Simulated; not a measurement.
An elastic tensor (GPa, Voigt order, standard axes) from the unnamed program at the PBEsol level (PAW):

```
 335  39.8  65.6   0.0   0.0   0.0
39.8   335  65.6   0.0   0.0   0.0
65.6  65.6   313   0.0   0.0   0.0
 0.0   0.0   0.0   169   0.0   0.0
 0.0   0.0   0.0   0.0   169   0.0
 0.0   0.0   0.0   0.0   0.0   148
```

Problem. Which of these materials gives this?
A. AlRu2C, P6_3/mmc (Al on 2d, Ru on 4f, C on 2a)
B. Ta2SiN, P6_3/mmc (Si on 2d, Ta on 4f, N on 2a)
C. BAs, P6_222 (B on 3d, As on 3c)

Solution. C, BAs, P6_222 (B on 3d, As on 3c)

The start of the workflow was typed in or built on a structure type; neither database checked (COD, Materials Project) lists it. It is not the phase usual at ambient conditions (space group No. 216). Symmetry was held in the PBEsol relaxation; of distortions, only those at the zone centre were tested. Its formation energy is positive at this level, so the cell may be metastable or incomplete.

Potentials: the earlier of the program's two PAW sets. The files were generated under PBE; for other functionals the program regenerates the frozen cores, and for LDA and PBEsol the local potential too.
